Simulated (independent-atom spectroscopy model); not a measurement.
**X-ray reflectivity of Pd / MgO**

Simulated: specular X-ray reflectivity by Parratt recursion with Névot-Croce roughness and Henke factors; no beam divergence or background; θ is the grazing angle of incidence, not 2θ. Photon energy 17479.3 eV; layers from the top.

```
layer  density (g/cm³)  thickness (nm)  roughness of its top (nm)
   Pd            12.02            5.25                       0.71
  MgO             3.58       substrate                       0.57
```

(θ (°), log₁₀ R): (0.100, -0.01), (0.150, -0.15), (0.200, -0.39), (0.250, -0.73), (0.300, -1.19), (0.350, -1.81), (0.400, -2.73), (0.450, -3.97), (0.500, -3.15), (0.550, -3.00), (0.600, -3.11), (0.650, -3.39), (0.700, -3.84), (0.750, -4.58), (0.800, -6.51), (0.850, -5.18), (0.900, -4.88), (0.950, -4.91), (1.000, -5.12), (1.050, -5.47), (1.100, -5.98), (1.150, -6.66), (1.200, -6.93), (1.250, -6.79), (1.300, -6.80), (1.350, -6.96), (1.400, -7.24), (1.450, -7.61), (1.500, -8.04), (1.550, -8.40), (1.600, -8.62), (1.650, -8.77), (1.700, -8.97)

The reflectivity stays below one half from 0.2° on. Away from its ends the grid shows 3 minima deeper than 0.02 in log₁₀ R, and log₁₀ R is -9.0 at 1.7°.
